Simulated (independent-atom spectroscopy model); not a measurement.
Calculated: angle-resolved photoelectron peak ratio of a uniform film on a substrate, with effective attenuation lengths from TPP-2M inelastic mean free paths (nominal band gaps) corrected for elastic scattering by the single-scattering albedo, Dirac-Hartree-Slater cross sections, magic-angle geometry in the dipole approximation. Angles are from the surface normal. Film Al (2.53 g/cm³) on InP (4.81 g/cm³), photon energy 1486.7 eV, peaks Al 2s (film) and In 3d5/2 (substrate).

Attenuation lengths: 2.82 nm for the film peak in the film, 2.24 nm for the substrate peak in the film and 1.98 nm in the substrate.

Q: The model is R = R∞·[1 − exp(−d/(L_f cos θ))]/exp(−d/(L_s cos θ)), with L_f and L_s the lengths of the film and substrate peaks in the film, and R∞ = 0.2338 the ratio of the two bulk signals. How thick is the film?

```tsv
emission angle (°)	film/substrate ratio
0	49.3
10	53.6
20	69.8
30	114
40	256
```

A: d = 12 nm. At normal emission 1 − exp(−d/L_f) = 0.986 and exp(−d/L_s) = 0.00468, which gives R ≈ 49.3.
